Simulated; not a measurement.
Relaxed candidate structures of Zn:

A. Im-3m (No. 229), cI2, bcc (W type); a = b = c = 3.0656 Å, α = β = γ = 90.00°; Zn 2a (0.000, 0.000, 0.000)

B. P6₃/mmc (No. 194), hP2, hcp (Mg type); a = b = 2.581 Å, c = 5.105 Å, α = β = 90.00°, γ = 120.00°; Zn 2d (0.667, 0.333, 0.250)

C. P6₃/mmc (No. 194), hP4, AFLOW prototype A_hP4_194_ac (A3', as in La); a = b = 2.767 Å, c = 8.571 Å, α = β = 90.00°, γ = 120.00°; Zn 2a (0.000, 0.000, 0.000); Zn 2c (0.333, 0.667, 0.250)

D. Pa-3 (No. 205), cP8; a = b = c = 4.8849 Å, α = β = γ = 90.00°; Zn 8c (0.148, 0.148, 0.148)

Rank these by energy per atom (lowest first), as r2SCAN (plane waves to 500 eV, PAW, scalar-relativistic) gives it.

B (reference, the lowest of the structures calculated here), C (+0.03 eV/atom), D (+0.05 eV/atom), A (+0.10 eV/atom)

Each run could gain symmetry but not lose that of its start, so entries can be saddle points. From databases, or of a type measured for this composition: P6₃/mmc, hP2, hcp (Mg type); the others are generated cells (placed on structure types, drawn at random, substituted or restacked) that were not matched to a known phase here. Static energies near zero pressure. B's cell shape isn't fully relaxed: it is still stretched along c (by about 1.2 GPa) and squeezed in the plane (by about 0.7 GPa), so its c/a is somewhat too large. Each cell has its own k-point mesh; energy differences are given only to the digits this allows. No spin polarisation in the result.
